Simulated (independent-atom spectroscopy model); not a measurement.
# Angle-resolved photoemission from 0.49 nm MoS₂ on SiC

Simulated: angle-resolved photoelectron peak ratio of a uniform film on a substrate, with effective attenuation lengths from TPP-2M inelastic mean free paths (nominal band gaps) corrected for elastic scattering by the single-scattering albedo, Dirac-Hartree-Slater cross sections, magic-angle geometry in the dipole approximation. Angles are from the surface normal. Film MoS₂ (4.49 g/cm³) on SiC (3.21 g/cm³), photon energy 1253.6 eV, peaks Mo 3d5/2 (film) and C 1s (substrate).

Attenuation lengths: 1.76 nm for the film peak in the film, 1.68 nm for the substrate peak in the film and 1.93 nm in the substrate.

The ratio is R = R∞·[1 − exp(−d/(L_f cos θ))]/exp(−d/(L_s cos θ)), with L_f and L_s the first two lengths and R∞ = 1.829 the ratio of the bulk signals, which holds the third.

| emission angle (°) | film/substrate ratio |
| --- | --- |
| 0 | 0.596 |
| 10 | 0.606 |
| 20 | 0.640 |
| 30 | 0.705 |
| 40 | 0.817 |
| 45 | 0.900 |
| 50 | 1.01 |
| 55 | 1.17 |
